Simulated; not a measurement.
**Bi₂Te₂PbS₂: do the settings matter for the field gradients?**

Cell: a COD entry (perhaps calculated rather than measured).

Space group R-3m:H (No. 166); a = 4.2722, c = 80.7301 Å, γ = 120.00°.

| site | Wyckoff | site symmetry | x | y | z |
| --- | --- | --- | --- | --- | --- |
| Bi1 | 6c | 3m | 0.0000 | 0.0000 | 0.9362 |
| Bi3 | 6c | 3m | 0.0000 | 0.0000 | 0.1452 |
| Te5 | 6c | 3m | 0.0000 | 0.0000 | 0.5807 |
| Te7 | 6c | 3m | 0.0000 | 0.0000 | 0.7898 |
| Pb | 6c | 3m | 0.0000 | 0.0000 | 0.6455 |
| S11 | 6c | 3m | 0.0000 | 0.0000 | 0.2912 |
| S13 | 3a | -3m | 0.0000 | 0.0000 | 0.0000 |
| S14 | 3b | -3m | 0.0000 | 0.0000 | 0.5000 |

One atom of each set is listed; the run and its k-mesh use a cell of 14 atoms with edges of 27.02, 27.02, 27.02 Å.

Reference run. Level of theory: DFT, PBE, plane waves and PAW, scalar-relativistic, 420 eV cutoff, Γ-centred 8×8×8 k-points, Fermi–Dirac smearing 0.02 eV.

Task: The input is changed as follows: `total_charge`: not typed → -1. What happens to V_zz (10²¹ V/m²) and η?

Result: 

| site | V_zz reference | η reference | V_zz changed | η changed |
| --- | --- | --- | --- | --- |
| Bi1 | -0.85 | 0.00 | -7.64 | 0.00 |
| Bi3 | -0.77 | 0.00 | -9.44 | 0.00 |
| Te5 | 0.48 | 0.00 | -2.06 | 0.00 |
| Te7 | 0.61 | 0.00 | -1.30 | 0.00 |
| Pb | 0.82 | 0.00 | -5.53 | 0.00 |
| S11 | 0.068 | 0.00 | -0.16 | 0.00 |
| S13 | -0.39 | 0.00 | -0.43 | 0.00 |
| S14 | 0.30 | 0.00 | 0.21 | 0.00 |

The largest change of V_zz is on Bi3, from -0.77 to -9.44. Small gradients that grow severalfold: Te5 (0.48 to -2.06). V_zz changes sign on Pb (same axis), Te7 (same axis), Te5 (same axis), S11 (same axis). The changed cell holds a charge of -1 on a uniform background, so it isn't the neutral crystal. It has an odd number of electrons and no spin polarisation, so the extra carrier is shared by both spins and spread out, where a real one carries spin and can localise. The gap no longer holds the Fermi energy in the changed run, so its gradients also hang on the k-mesh and the smearing. SCF iterations: 10 and 10.

On the reference run: The values hang on the deposited positions: relaxing the atoms moves V_zz on Te5 from 0.48 to 0.71, on Te7 from 0.61 to 1.04, on S11 from 0.068 to -0.006. Spin–orbit coupling is left out, which by the program's warning shifts gradients at and beside heavy atoms such as Bi and Pb by some per cent, and by up to a factor of two. With a gap of 0.3 eV on this mesh, small gradients can still move by 0.1 × 10²¹ V/m² or more as the k-mesh gets denser.

Timing: 3 timed runs behind this (inputs of 14 atoms) took 9.2 to 17 min of wall time each, on one thread of Arm Neoverse N1. Launch command: `dft run input.yaml --threads 1 --pin off --max-ram 3072MiB --backend cpu --events-out ev --progress --plain --runs-dir out`. The hosts were shared with other jobs. The program was a development build.
